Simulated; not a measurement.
SrSnO3:
```
CELL_PARAMETERS angstrom
      4.10677     0.00000     0.00000
      0.00000     4.10677     0.00000
      0.00000     0.00000     4.10677
ATOMIC_POSITIONS crystal
  Sr 0.50000 0.50000 0.50000
  Sn 0.00000 0.00000 0.00000
  O  0.50000 0.00000 0.00000
  O  0.00000 0.50000 0.00000
  O  0.00000 0.00000 0.50000
```

Relaxed with DFT-PBE with PAW potentials. Indices refer to the conventional cell of Pm-3m, a = 4.1068 Å, b = 4.1068 Å, c = 4.1068 Å, α = 90.00°, β = 90.00°, γ = 90.00°.

Problem. Simulate the powder diffraction pattern (neutron, λ = 1.5401 Å; lines above 1 %) up to 2θ = 90°.

Solution. Simulated powder pattern, neutron, λ = 1.5401 Å (kinematic, ideal powder, no thermal factors, coherent scattering alone; the 30 strongest lines at most, above 1 %, up to 2θ = 90°):

```
2θ (°)  d (Å)  I/Imax (%)          hkl
------  -----  ----------  -----------
21.61   4.107         9.2        (100)
30.75   2.904          21        (110)
37.90   2.371          56        (111)
44.05   2.053          91        (200)
49.58   1.837         8.0        (210)
54.68   1.677          15        (211)
64.06   1.452         100        (220)
68.46   1.369         6.1  (221)+(300)
72.73   1.299         9.9        (310)
76.91   1.238          56        (311)
81.01   1.186          50        (222)
85.07   1.139         3.8        (320)
89.11   1.098          16        (321)
```

The workflow started from a Materials Project entry (that database holds measured and hypothetical structures alike); the Crystallography Open Database files this formula in space group No. 221, but the cells were not matched. Whether it is the stable phase at ambient conditions was not checked. The cell was relaxed with PBE under the symmetry of its start. At this level the phase is dynamically unstable (imaginary phonons). Spin–orbit coupling is left out wherever it is not named.

Potentials: the later of the program's two PAW sets.
